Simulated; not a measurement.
Geometry optimisation: input, command and trajectory.

```yaml
crystal:
  lattice:
    - [2.8111208774, 1.6230013952, 4.7307898707]
    - [-2.8111208774, 1.6230013952, 4.7307898707]
    - [0.0, -3.2460027906, 4.7307898707]
  atoms:
    - { symbol: Ti, position: [0.1775, 0.3225, 0.75] }
    - { symbol: Ti, position: [0.75, 0.1775, 0.3225] }
    - { symbol: Ti, position: [0.3225, 0.75, 0.1775] }
    - { symbol: Ti, position: [0.8225, 0.6775, 0.25] }
    - { symbol: Ti, position: [0.25, 0.8225, 0.6775] }
    - { symbol: Ti, position: [0.6775, 0.25, 0.8225] }
    - { symbol: Si, position: [0.5, 0.5, 0.5] }
    - { symbol: Si, position: [0.0, 0.0, 0.0] }
basis:
  ecutwfc: 420
kpoints:
  mp_grid: { grid: [6, 6, 6] }
hamiltonian:
  xc: pbe
scf:
  occupations: { method: gaussian, width: 0.1 }
  lower_state_search: "off"
output:
  forces: true
  stress: true
  eigenvalues: true
relax:
  adjacent_minimum: "off"
  f_tol: 0.04
  max_steps: 70
  cell: { stress_tol: 0.4 }
```

```bash
dft run input.yaml --threads 1 --pin off --max-ram 2560MiB --backend cpu --events-out ev --progress --plain --runs-dir out
```

All numbers below come from DFT PBE, scalar-relativistic, plane waves, PAW.

Of 10 frames 9 are shown, positions in Å and forces in eV/Å; the SCF threshold varies from step to step. Steps run on the plane waves of an earlier cell, with a Pulay correction in the pressure. The basis is chosen afresh for the last frame, the zero of the energies, and at times for earlier ones too; energy and pressure step there, also at an unchanged geometry. Here that happened at step 8 (-2 meV/atom, 0.3 GPa); the frames before carry an error of that size.

```xyz
8
Lattice="2.8111 1.6230 4.7308 -2.8111 1.6230 4.7308 0.0000 -3.2460 4.7308" Properties=species:S:1:pos:R:3:forces:R:3 pbc="T T T" step=1 free_energy_over_end_meV_per_atom=1832.08 pressure_GPa=62.31
Ti   -0.4076   -1.6230    5.9135   -3.9914    0.0000    0.0000
Ti    1.6094    0.4585    5.9135    1.9957   -3.4567    0.0000
Ti   -1.2018    1.1645    5.9135    1.9957    3.4567    0.0000
Ti    0.4076    1.6230    8.2789    3.9914    0.0000    0.0000
Ti   -1.6094   -0.4585    8.2789   -1.9957    3.4567    0.0000
Ti    1.2018   -1.1645    8.2789   -1.9957   -3.4567    0.0000
Si    0.0000    0.0000    7.0962    0.0000    0.0000    0.0000
Si    0.0000    0.0000    0.0000    0.0000    0.0000    0.0000
8
Lattice="2.9333 1.6935 4.9614 -2.9333 1.6935 4.9614 0.0000 -3.3871 4.9614" Properties=species:S:1:pos:R:3:forces:R:3 pbc="T T T" step=2 free_energy_over_end_meV_per_atom=929.47 pressure_GPa=27.70
Ti   -0.5348   -1.6935    6.2017   -2.8656    0.0000    0.0000
Ti    1.7340    0.3836    6.2017    1.4328   -2.4817    0.0000
Ti   -1.1992    1.3099    6.2017    1.4328    2.4817    0.0000
Ti    0.5348    1.6935    8.6824    2.8656    0.0000    0.0000
Ti   -1.7340   -0.3836    8.6824   -1.4328    2.4817    0.0000
Ti    1.1992   -1.3099    8.6824   -1.4328   -2.4817    0.0000
Si    0.0000    0.0000    7.4421    0.0000    0.0000    0.0000
Si    0.0000    0.0000    0.0000    0.0000    0.0000    0.0000
8
Lattice="2.9821 1.7217 5.1176 -2.9821 1.7217 5.1176 0.0000 -3.4434 5.1176" Properties=species:S:1:pos:R:3:forces:R:3 pbc="T T T" step=3 free_energy_over_end_meV_per_atom=414.57 pressure_GPa=8.61
Ti   -0.7504   -1.7217    6.3970   -1.9328    0.0000    0.0000
Ti    1.8663    0.2110    6.3970    0.9664   -1.6738    0.0000
Ti   -1.1158    1.5107    6.3970    0.9664    1.6738    0.0000
Ti    0.7504    1.7217    8.9558    1.9328    0.0000    0.0000
Ti   -1.8663   -0.2110    8.9558   -0.9664    1.6738    0.0000
Ti    1.1158   -1.5107    8.9558   -0.9664   -1.6738    0.0000
Si    0.0000    0.0000    7.6764    0.0000    0.0000    0.0000
Si    0.0000    0.0000    0.0000    0.0000    0.0000    0.0000
8
Lattice="2.9579 1.7078 5.2300 -2.9579 1.7078 5.2300 0.0000 -3.4155 5.2300" Properties=species:S:1:pos:R:3:forces:R:3 pbc="T T T" step=4 free_energy_over_end_meV_per_atom=146.44 pressure_GPa=-0.27
Ti   -0.9540   -1.7078    6.5375   -1.1602    0.0000    0.0000
Ti    1.9560    0.0277    6.5375    0.5801   -1.0047    0.0000
Ti   -1.0020    1.6801    6.5375    0.5801    1.0047    0.0000
Ti    0.9540    1.7078    9.1525    1.1602    0.0000    0.0000
Ti   -1.9560   -0.0277    9.1525   -0.5801    1.0047    0.0000
Ti    1.0020   -1.6801    9.1525   -0.5801   -1.0047    0.0000
Si    0.0000    0.0000    7.8450    0.0000    0.0000    0.0000
Si    0.0000    0.0000    0.0000    0.0000    0.0000    0.0000
8
Lattice="2.8810 1.6633 5.2914 -2.8810 1.6633 5.2914 0.0000 -3.3267 5.2914" Properties=species:S:1:pos:R:3:forces:R:3 pbc="T T T" step=5 free_energy_over_end_meV_per_atom=11.87 pressure_GPa=-1.74
Ti   -1.1289   -1.6633    6.6143   -0.2693    0.0000    0.0000
Ti    2.0049   -0.1460    6.6143    0.1346   -0.2332    0.0000
Ti   -0.8760    1.8093    6.6143    0.1346    0.2332    0.0000
Ti    1.1289    1.6633    9.2600    0.2693    0.0000    0.0000
Ti   -2.0049    0.1460    9.2600   -0.1346    0.2332    0.0000
Ti    0.8760   -1.8093    9.2600   -0.1346   -0.2332    0.0000
Si    0.0000    0.0000    7.9372    0.0000    0.0000    0.0000
Si    0.0000    0.0000    0.0000    0.0000    0.0000    0.0000
8
Lattice="2.8617 1.6522 5.2865 -2.8617 1.6522 5.2865 0.0000 -3.3044 5.2865" Properties=species:S:1:pos:R:3:forces:R:3 pbc="T T T" step=6 free_energy_over_end_meV_per_atom=5.24 pressure_GPa=-0.71
Ti   -1.1460   -1.6522    6.6081   -0.1357    0.0000    0.0000
Ti    2.0038   -0.1664    6.6081    0.0679   -0.1175    0.0000
Ti   -0.8578    1.8186    6.6081    0.0679    0.1175    0.0000
Ti    1.1460    1.6522    9.2513    0.1357    0.0000    0.0000
Ti   -2.0038    0.1664    9.2513   -0.0679    0.1175    0.0000
Ti    0.8578   -1.8186    9.2513   -0.0679   -0.1175    0.0000
Si    0.0000    0.0000    7.9297    0.0000    0.0000    0.0000
Si    0.0000    0.0000    0.0000    0.0000    0.0000    0.0000
8
Lattice="2.8437 1.6418 5.2993 -2.8437 1.6418 5.2993 0.0000 -3.2836 5.2993" Properties=species:S:1:pos:R:3:forces:R:3 pbc="T T T" step=7 free_energy_over_end_meV_per_atom=3.21 pressure_GPa=0.04
Ti   -1.1603   -1.6418    6.6241    0.0125    0.0000    0.0000
Ti    2.0020   -0.1840    6.6241   -0.0062    0.0108    0.0000
Ti   -0.8417    1.8258    6.6241   -0.0062   -0.0108    0.0000
Ti    1.1603    1.6418    9.2737   -0.0125    0.0000    0.0000
Ti   -2.0020    0.1840    9.2737    0.0062   -0.0108    0.0000
Ti    0.8417   -1.8258    9.2737    0.0062    0.0108    0.0000
Si    0.0000    0.0000    7.9489    0.0000    0.0000    0.0000
Si    0.0000    0.0000    0.0000    0.0000    0.0000    0.0000
8
Lattice="2.8437 1.6418 5.2993 -2.8437 1.6418 5.2993 0.0000 -3.2836 5.2993" Properties=species:S:1:pos:R:3:forces:R:3 pbc="T T T" step=8 free_energy_over_end_meV_per_atom=0.95 pressure_GPa=0.30
Ti   -1.1603   -1.6418    6.6241    0.0133    0.0000    0.0000
Ti    2.0020   -0.1840    6.6241   -0.0066    0.0115    0.0000
Ti   -0.8417    1.8258    6.6241   -0.0066   -0.0115    0.0000
Ti    1.1603    1.6418    9.2737   -0.0133    0.0000    0.0000
Ti   -2.0020    0.1840    9.2737    0.0066   -0.0115    0.0000
Ti    0.8417   -1.8258    9.2737    0.0066    0.0115    0.0000
Si    0.0000    0.0000    7.9489    0.0000    0.0000    0.0000
Si    0.0000    0.0000    0.0000    0.0000    0.0000    0.0000
8
Lattice="2.8277 1.6326 5.3786 -2.8277 1.6326 5.3786 0.0000 -3.2652 5.3786" Properties=species:S:1:pos:R:3:forces:R:3 pbc="T T T" step=10 free_energy_over_end_meV_per_atom=0.00 pressure_GPa=0.09
Ti   -1.1458   -1.6326    6.7233   -0.0071    0.0000    0.0000
Ti    1.9868   -0.1760    6.7233    0.0036   -0.0062    0.0000
Ti   -0.8410    1.8086    6.7233    0.0036    0.0062    0.0000
Ti    1.1458    1.6326    9.4126    0.0071    0.0000    0.0000
Ti   -1.9868    0.1760    9.4126   -0.0036    0.0062    0.0000
Ti    0.8410   -1.8086    9.4126   -0.0036   -0.0062    0.0000
Si    0.0000    0.0000    8.0680    0.0000    0.0000    0.0000
Si    0.0000    0.0000    0.0000    0.0000    0.0000    0.0000
```

The start puts this composition into another compound's structure type, which needn't suit it. At the end the space group is R-3c (tolerance 0.05 Å).

It took 71 s on 1 thread of Intel(R) Xeon(R) 6975P-C (Granite Rapids), with other jobs on the host, peak memory 0.55 GiB.

The k mesh is coarse.